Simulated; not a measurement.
## RaTe: competing structure types

All numbers are results of PBE, scalar-relativistic (spin polarisation where moments were expected) in a plane-wave PAW code at 600 eV, Gaussian smearing of 0.05 eV, not measurements.

7 relaxed cells of RaTe are compared, each from another structure type and at zero pressure. Energies are at 0 K and, with meshes that differ between cells, good to about 5 meV/atom.

**Question.** Which of these relaxed cells, the lowest five of the 7, lies lowest?
A. Space group P6_3/mmc. The conventional cell has a = 6.134 Å, b = 6.134 Å, c = 7.215 Å, α = 90.00°, β = 90.00°, γ = 120.00°. Ra (atom 1) is surrounded by 5 Te at 3.54 to 3.61 Å. Te (atom 3) has 5 Ra at 3.54 to 3.61 Å as nearest neighbours.
B. Space group Pm-3m. Conventional cell: a = 4.347 Å, b = 4.347 Å, c = 4.347 Å, α = 90.00°, β = 90.00°, γ = 90.00°. Ra (atom 1) is surrounded by 8 Te at 3.76 Å. Around Te (atom 2) lie 8 Ra at 3.76 Å.
C. Space group Cmcm. Conventional cell: a = 4.664 Å, b = 13.632 Å, c = 5.594 Å, α = 90.00°, β = 90.00°, γ = 90.00°. Ra (atom 1) has 7 Te at 3.57 to 4.00 Å as nearest neighbours. Te (atom 3) is surrounded by 7 Ra at 3.57 to 4.00 Å.
D. Space group Fm-3m. The conventional cell has a = 7.267 Å, b = 7.267 Å, c = 7.267 Å, α = 90.00°, β = 90.00°, γ = 90.00°. Ra (atom 1) has 6 Te at 3.63 Å as nearest neighbours. Te (atom 2) has 6 Ra at 3.63 Å as nearest neighbours.
E. Space group P6_3/mmc. The conventional cell has a = 5.033 Å, b = 5.033 Å, c = 8.821 Å, α = 90.00°, β = 90.00°, γ = 120.00°. Ra (atom 1) is surrounded by 6 Te at 3.65 Å. Te (atom 3) has 6 Ra at 3.65 Å as nearest neighbours.

**Answer.** D. It is the rocksalt start (final group Fm-3m); the next lies 69 meV/atom higher.

| start | final group | ΔE (meV/atom) | V (Å³/atom) | gap (eV) | B0 (GPa) | unlike neighbours of Ra | their mean distance (Å) |
| --- | --- | --- | --- | --- | --- | --- | --- |
| rocksalt | Fm-3m | 0 | 47.97 | 1.90 | 27 | 6 | 3.63 |
| NiAs-type | P6_3/mmc | 69 | 48.39 | 1.99 | 26 | 6 | 3.65 |
| CrB-type | Cmcm | 101 | 44.46 | 1.68 | – | 7 | 3.73 |
| wurtzite | P6_3/mmc | 117 | 58.77 | 2.03 | 20 | 5 | 3.57 |
| CsCl-type | Pm-3m | 139 | 41.06 | 1.16 | 30 | 8 | 3.76 |
| zincblende | F-43m | 257 | 64.96 | 2.09 | 17 | 4 | 3.48 |
| hBN¶ | P6_3/mmc | 595 | 120.04 | 1.91 | – | 3 | 3.39 |

Unlike neighbours are counted within 20 % of the shortest unlike distance from the first Ra site.

The lowest is the rocksalt start (final group Fm-3m), 69 meV/atom under the NiAs-type start (final group P6_3/mmc); for scale, kT at 300 K is 26 meV. The bonds lengthen as the coordination of Ra rises (3.48 Å with 4 neighbours, 3.57 Å with 5 neighbours, 3.64 Å with 6 neighbours, a mean of 2 cells, 3.73 Å with 7 neighbours, 3.76 Å with 8 neighbours; cells marked ¶ left out), since the same electrons are shared among more bonds, and yet the volume falls (65.0, 58.8, 48.2, 44.5, 41.1 Å³/atom), because higher coordination packs the atoms more densely. Some starts (wurtzite to h-MgO-type) relaxed away from their type, so their rows describe the final cell.

Only the structures tried are compared; a structure that wasn't tried may lie lower. ¶ A cell of separate layers, chains or molecules: without a dispersion correction their spacing is ill-determined, and with it the volume and the energy against dense forms. Spin–orbit coupling is left out, which matters for the heaviest elements here. Gaps are (generalised) Kohn–Sham gaps.

All runs used the PAW datasets of the set soft_2.

Wall time of the runs, where recorded: PBE single point (28 runs, 2 to 4 atoms), 1.9 s to 3 min each; PBE fixed-volume relaxation (14 runs, 4 atoms), 24 to 87 s each. They ran on 2 threads of various Arm Neoverse and Intel Xeon processors (where recorded). Each time covers all that its run computed. Some hosts were shared with other jobs. The program was a development build.
